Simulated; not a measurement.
Molecular dynamics on a 1×1×1 supercell (4 atoms) of KLaSe2 (ordering on rocksalt), relaxed with r2SCAN. Forces come from PBEsol: Langevin thermostat and barostat (NPT), 450 K, steps of 1 fs. Spin polarisation is off, nuclei are classical, and the run is far too short for thermal averages. The structure comes from a prototype and may be hypothetical.

```yaml
crystal:
  lattice:
    - [2.2194648411, 1.2814086235, 7.6052941655]
    - [-2.2194648411, 1.2814086235, 7.6052941655]
    - [0.0, -2.5628172469, 7.6052941655]
  atoms:
    - { symbol: K, position: [1.0, 0.0, 0.0] }
    - { symbol: La, position: [0.5, 0.5, 0.5] }
    - { symbol: Se, position: [0.237881382, 0.237881382, 0.237881382] }
    - { symbol: Se, position: [0.762118618, 0.762118618, 0.762118618] }
kpoints:
  mp_grid: { grid: [4, 4, 4] }
hamiltonian:
  xc: pbesol
scf:
  occupations: { method: fermi_dirac, width: 0.039 }
md:
  ensemble: npt_langevin
  temperature: 450
  timestep: 1.0
  n_steps: 40
  initial_velocities: maxwell_boltzmann
  seed: 8532
```

Command: `dft run input.yaml --threads 4 --pin off --max-ram 3686MiB --backend cpu --events-out ev --progress --plain --runs-dir out`. It took 100 s on 4 threads of Arm Neoverse V2, on a shared host; peak host memory 0.57 GiB.

```tsv
step	t (fs)	T (K)	free energy F from step 0 (meV/atom)	kinetic energy (meV/atom)	pressure (GPa)	volume (Å³/atom)	largest force (eV/Å)
0	0	338	0.0	43.6	-1.34	32.44	0.18
1	1	353	0.2	45.6	-1.36	32.45	0.19
2	2	301	0.4	38.9	-1.40	32.46	0.20
3	3	300	0.5	38.8	-1.40	32.45	0.21
4	4	241	0.4	31.1	-1.40	32.42	0.21
5	5	230	0.4	29.8	-1.39	32.41	0.22
6	6	186	0.5	24.1	-1.40	32.39	0.23
7	7	203	0.5	26.2	-1.36	32.36	0.23
8	8	184	0.3	23.7	-1.32	32.31	0.23
9	9	219	-0.1	28.3	-1.22	32.24	0.23
10	10	226	-0.5	29.2	-1.11	32.16	0.22
11	11	243	-0.9	31.4	-1.00	32.07	0.22
12	12	271	-1.2	35.1	-0.86	31.98	0.22
13	13	265	-1.5	34.3	-0.73	31.87	0.21
14	14	362	-1.6	46.8	-0.54	31.76	0.21
15	15	341	-1.6	44.1	-0.39	31.65	0.22
16	16	336	-1.5	43.4	-0.23	31.53	0.24
17	17	332	-1.2	42.9	-0.06	31.41	0.26
18	18	372	-0.8	48.1	0.13	31.29	0.28
19	19	364	-0.1	47.1	0.31	31.17	0.30
20	20	402	0.6	52.0	0.49	31.06	0.32
21	21	340	1.5	43.9	0.62	30.95	0.34
22	22	382	2.5	49.3	0.78	30.87	0.36
23	23	376	3.7	48.6	0.91	30.79	0.38
24	24	391	4.9	50.5	1.06	30.70	0.40
25	25	431	6.3	55.7	1.23	30.62	0.43
26	26	371	7.8	47.9	1.34	30.54	0.45
27	27	362	9.3	46.7	1.47	30.47	0.48
28	28	349	10.8	45.1	1.60	30.39	0.50
29	29	338	12.5	43.8	1.73	30.32	0.53
30	30	351	14.0	45.3	1.84	30.27	0.56
31	31	344	15.4	44.5	1.91	30.23	0.59
32	32	322	16.8	41.7	1.97	30.21	0.62
33	33	262	18.1	33.9	2.01	30.18	0.65
34	34	273	19.6	35.3	2.09	30.14	0.68
35	35	256	21.2	33.2	2.17	30.10	0.71
36	36	292	22.7	37.7	2.27	30.07	0.75
37	37	246	24.2	31.8	2.32	30.04	0.78
38	38	280	25.6	36.2	2.38	30.03	0.81
39	39	299	26.9	38.6	2.41	30.03	0.84
40	40	245	27.7	31.7	2.36	30.05	0.86
```

The temperature starts at 338 K, is lowest at step 8 (184 K, 8 fs) and ends at 245 K. The first value is 3/4 of the setting, since velocities are drawn without the motion of the centre of mass and T is counted over all atoms.

Positions (Å) and forces (eV/Å) at step 40:
```
cell (Å): 2.164 1.249 7.414; -2.164 1.249 7.414; 0.000 -2.498 7.414
K    2.269   1.219   7.471    -0.066  -0.039  -0.129
La   0.008   0.071  11.156    -0.049  -0.643  -0.577
Se  -0.032  -0.096   5.262     0.351   0.444   0.515
Se   0.115  -0.064  16.883    -0.235   0.238   0.190
```
